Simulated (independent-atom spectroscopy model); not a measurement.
Angle-resolved photoemission from 0.41 nm BaTiO₃ on SiO₂

Model calculation of the angle-resolved photoelectron peak ratio of a uniform film on a substrate, with effective attenuation lengths from TPP-2M inelastic mean free paths (nominal band gaps) corrected for elastic scattering by the single-scattering albedo, Dirac-Hartree-Slater cross sections, magic-angle geometry in the dipole approximation. Angles are from the surface normal. Film BaTiO₃ (5.55 g/cm³) on SiO₂ (2.2 g/cm³), photon energy 5414.7 eV, peaks Ti 1s (film) and Si 1s (substrate).

Attenuation lengths: 0.859 nm for the film peak in the film, 4.89 nm for the substrate peak in the film and 8.08 nm in the substrate.

The ratio is R = R∞·[1 − exp(−d/(L_f cos θ))]/exp(−d/(L_s cos θ)), with L_f and L_s the first two lengths and R∞ = 0.3262 the ratio of the bulk signals, which holds the third.

| emission angle (°) | film/substrate ratio |
| --- | --- |
| 0 | 0.135 |
| 10 | 0.136 |
| 20 | 0.142 |
| 30 | 0.152 |
| 40 | 0.169 |
| 45 | 0.180 |
| 50 | 0.195 |
| 55 | 0.213 |
